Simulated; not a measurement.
**Question.** CuCl (wurtzite, space group No. 186) is relaxed with DFT-PBE with PAW potentials. What lattice parameters of the conventional cell result?

**Answer.** a = 3.819 Å, c = 6.320 Å.

**Question.** Give the free coordinates with the occupied sites.

**Answer.** In one choice of origin and axes:

```
atom  site  symmetry       x       y       z
----  ----  --------  ------  ------  ------
Cu      2b       3m.  0.3333  0.6667  0.0080
Cl      2b       3m.  0.3333  0.6667  0.3770
```

**Question.** Is it a metal or does it have a gap at this level?

**Answer.** A gap of 0.56 eV, direct.

Space group P6_3mc (wurtzite). The workflow started from an entry of the Crystallography Open Database (COD), which files this formula under 2 space groups. It is not the phase usual at ambient conditions (space group No. 216). The cell was relaxed with PBE under the symmetry of its start; whether a distortion lowers the energy is not shown. The run is not spin-polarised.

Potentials: the later of the program's two PAW sets.
